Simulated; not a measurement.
**Is this BP4 stable against decomposition?**

All numbers below come from DFT PBE, scalar-relativistic, plane waves, PAW. Settings: cutoff 420 eV, Γ-centred meshes spaced at most about 0.3 Å⁻¹, and about 0.25 Å⁻¹ or finer for metals (2π included), Gaussian smearing. No spin polarisation.

Energies over the elements count from the elements' standard structures at the same level, with no fitted energy shifts. The references include black phosphorus.

Temperature and zero-point effects are left out. In BP4 I4/mmm an odd number of electrons in the primitive cell allows no gap without spin; a larger cell or a magnetic state could open one. The reference form of P is held partly by dispersion forces, which this level lacks.

The competitors are the elements and 2 reference phases of this chemical system (from databases or known types: B6P, BP), relaxed at the same level; other known phases may be missing.

The candidate was reached from: RbIn4 type (I4/mmm).

```
CELL_PARAMETERS angstrom
-2.45778 2.45778 3.23592
2.45778 -2.45778 3.23592
2.45778 2.45778 -3.23592
ATOMIC_POSITIONS crystal
B 0.00000 0.00000 0.00000
P 0.28254 0.28254 0.00000
P 0.71746 0.71746 0.00000
P 0.75000 0.25000 0.50000
P 0.25000 0.75000 0.50000
```

**Question.** Is it stable, and against what?

**Answer.** Not stable. Its formation energy is 0.611 eV/atom. The lowest competing mixture at this composition is this:

```tsv
phase	space group	source	share of atoms	ΔE_f (eV/atom)
P	-	element	0.6000	-0.0005
BP	F-43m (No. 216)	Materials Project	0.4000	-0.429
```

The lowest database cell of P (-0.0005) lies slightly below the reference, hence the non-zero entry.

The mixture lies at -0.172 eV/atom, and the candidate lies 0.78 eV/atom above it. The candidate matches no cell in the subsets of the Crystallography Open Database and the Materials Project at hand. The margin is far too high for a likely synthesis.
